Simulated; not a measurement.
## Relaxation of ScAu

Computed with DFT PBEsol, scalar-relativistic, plane waves, PAW. Settings: 420 eV cutoff, 12×12×12 k-mesh, Gaussian smearing of 0.10 eV, no spin polarisation.

What was changed in ScCu: Cu → Au on all its sites, cell and atoms relaxed.

Spin–orbit coupling is left out, which can shift energies with elements as heavy as these.

Command:

```bash
dft run input.yaml --threads 1 --pin off --max-ram 2560MiB --backend cpu --events-out ev --progress --plain --runs-dir out
```

Input:

```yaml
crystal:
  lattice:
    - [3.359626447, 0.0, 0.0]
    - [0.0, 3.359626447, 0.0]
    - [0.0, 0.0, 3.359626447]
  atoms:
    - { symbol: Sc, position: [0.5, 0.5, 0.5] }
    - { symbol: Au, position: [0.0, 0.0, 0.0] }
basis:
  ecutwfc: 420
kpoints:
  mp_grid: { grid: [12, 12, 12] }
hamiltonian:
  xc: pbesol
scf:
  occupations: { method: gaussian, width: 0.1 }
output:
  forces: true
  stress: true
  eigenvalues: true
relax:
  adjacent_minimum: "off"
  f_tol: 0.01
  max_steps: 60
  cell: { stress_tol: 0.1 }
```

F is the free energy. Steps run on the plane waves of an earlier cell, but the last one, and at times one on the way, on a freshly chosen basis, so a repeated geometry can differ a little in energy.

Steps:

| step | F − F(1) (eV) | largest force component (eV/Å) | V (Å³/atom) | P (GPa) |
| --- | --- | --- | --- | --- |
| 1 | 0.0000 | 0.000 | 18.960 | -0.29 |
| 2 | 0.0001 | 0.000 | 18.842 | 0.45 |
| 3 | -0.0001 | 0.000 | 18.914 | 0.00 |
| 4 | -0.0001 | 0.000 | 18.914 | 0.00 |

Relaxed structure:

```cif
data_structure
_symmetry_space_group_name_H-M 'P 1'
_symmetry_Int_Tables_number 1
_cell_length_a 3.3569
_cell_length_b 3.3569
_cell_length_c 3.3569
_cell_angle_alpha 90.000
_cell_angle_beta 90.000
_cell_angle_gamma 90.000
_cell_volume 37.83
loop_
_atom_site_label
_atom_site_type_symbol
_atom_site_fract_x
_atom_site_fract_y
_atom_site_fract_z
_atom_site_occupancy
Sc1 Sc 0.50000 0.50000 0.50000 1
Au1 Au 0.00000 0.00000 0.00000 1
```

The structure is cubic, space group Pm-3m (No. 221). Conventional cell: a = 3.357 Å, b = 3.357 Å, c = 3.357 Å, α = 90.00°, β = 90.00°, γ = 90.00°. Sc (site symmetry m-3m) is surrounded by 8 Au at 2.91 Å. Au (site symmetry m-3m) has 8 Sc at 2.91 Å as nearest neighbours.

The run converged. It took 14 s on 1 thread of Arm Neoverse V1 (shared host), peak memory 0.36 GiB.